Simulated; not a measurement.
Phonons of YN (rock salt) at Γ, L = (0.5, 0.0, 0.0), X = (0.5, 0.5, 0.0).

YN (rock salt)

```xyz
2
Lattice="0.0000 2.4478 2.4478 2.4478 0.0000 2.4478 2.4478 2.4478 0.0000" Properties=species:S:1:pos:R:3 pbc="T T T"
N      0.0000     0.0000     0.0000
Y      2.4478     2.4478     2.4478
```

All values below come from r2SCAN (plane waves to 500 eV, PAW, scalar-relativistic). Harmonic phonons by density-functional perturbation theory on a 12×12×12 k mesh, in cm⁻¹; i marks imaginary ones, q is in fractions of the reciprocal vectors of the cell shown, and the three acoustic modes at Γ are left out. The non-analytic (LO-TO) term is not included, so polar modes at Γ have their transverse values. YN is run without spin polarisation. YN was relaxed with its symmetry unable to fall.

```
q                              wavenumbers (cm⁻¹)
-------------------  ----------------------------
Γ                                        197 (×3)
L = (0.5, 0.0, 0.0)  137 (×2), 311, 381 (×2), 569
X = (0.5, 0.5, 0.0)  166 (×2), 230, 302 (×2), 456
```

The structure shows no imaginary mode at these points (lowest 137 cm⁻¹ at L = (0.5, 0.0, 0.0)); other wave vectors were not tested.

Highest mode: 569 cm⁻¹ at L = (0.5, 0.0, 0.0).
